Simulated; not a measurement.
Each is relaxed and computed with r²SCAN (plane waves, PAW), DyI3 as a ferromagnet and the others without spin polarisation. Which is the only metal in these runs?
(A) Cs3CoF6, Fm-3m (Cs on 8c, Cs on 4b, Co on 4a, F on 24e)
(B) Co3Si, P6_3/mmc (Co on 6h, Si on 2c)
(C) DyI3, P6_3/mmc (Dy on 2d, I on 6h)
(D) SiO2, R-3m (Si on 3a, O on 6c)

B, Co3Si, P6_3/mmc (Co on 6h, Si on 2c). Co3Si: metal; Cs3CoF6: gap 2.71 eV (indirect), for the non-magnetic low-spin state; SiO2: gap 7.33 eV (indirect); DyI3: gap 0.62 eV (indirect). Caveat: Co(III) surrounded by six fluorides is normally high-spin, so the gap of Cs3CoF6 is not that of its magnetic ground state. Magnetic order was not tried for Co3Si either. Open 4f shells can settle in a state that is not the lowest. Spin orders computed, not proven ground states: DyI3, P6_3/mmc (Dy on 2d, I on 6h) ferromagnetic. Built on a structure type that need not be the filed one of that space group: SiO2, R-3m (Si on 3a, O on 6c). Not the usual ambient phase: SiO2, R-3m (Si on 3a, O on 6c). Standing as an ambient phase not checked: Co3Si, P6_3/mmc (Co on 6h, Si on 2c); Cs3CoF6, Fm-3m (Cs on 8c, Cs on 4b, Co on 4a, F on 24e); DyI3, P6_3/mmc (Dy on 2d, I on 6h). Weakly bound layers, chains or molecules computed without a dispersion correction, so cells and soft constants are ill determined: SiO2, R-3m (Si on 3a, O on 6c); DyI3, P6_3/mmc (Dy on 2d, I on 6h). All cells were relaxed under the symmetry of their starts (and spin orders); stability against distortions was not tested throughout. Rows with no word on spin ran without spin polarisation. No Hubbard U is applied. Scalar-relativistic: spin–orbit coupling is off unless named, which matters more the heavier the elements.

Potentials: the later of the program's two PAW sets.
